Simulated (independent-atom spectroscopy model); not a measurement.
CrFeTeO₆: neutron scattering length density

Material: CrFeTeO₆, density 5.759 g/cm³ (from a DFT-relaxed cell). Computed from tabulated neutron scattering lengths and cross sections; absorption goes as the wavelength, and magnetic scattering is left out.

Wavelength 1.798 Å.

```
Scattering length density                                : 5.61 × 10⁻⁶ Å⁻²
Critical q                                               : 0.0168 Å⁻¹
Absorption coefficient                                   : 0.108 cm⁻¹
Incoherent coefficient                                   : 0.0243 cm⁻¹
N × coherent cross section (no crystal structure)        : 0.445 cm⁻¹
1/e length, absorption and incoherent                    : 75.7 mm
X-ray scattering length density at Cu Kα (rₑNΣf₁, Henke) : 43.9 × 10⁻⁶ Å⁻²
```
